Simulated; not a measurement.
AlB₂ in space group P6/mmm (No. 191; Al on 1a, B on 2d) under volume change, r²SCAN in a plane-wave PAW code, shape and atoms relaxed at each volume.

```csv
V (Å³/atom),E − E(relaxed) (meV/atom),P (GPa)
7.685,(withheld),(withheld)
7.938,19.6,13.10
8.191,4.6,6.05
8.445,0.0,0.00
8.698,3.9,-4.95
8.951,(withheld),(withheld)
9.205,33.4,-13.26
```

Problem. Some entries are withheld; supply them.

Solution. 
- 7.685, E − E(relaxed) (meV/atom): 46.6
- 7.685, P (GPa): 21.22
- 8.951, E − E(relaxed) (meV/atom): 15.3
- 8.951, P (GPa): -9.37

Problem. What does a third-order Birch–Murnaghan fit give for V₀, B₀ and B′?

Solution. V₀ = 8.45 Å³/atom, B₀ = 184 GPa, B′ = 4.1.

The r²SCAN relaxation kept the symmetry of its start.

Potentials: the earlier of the program's two PAW sets. The files were generated under PBE; for other functionals the program regenerates the frozen cores, and for LDA and PBEsol the local potential too.
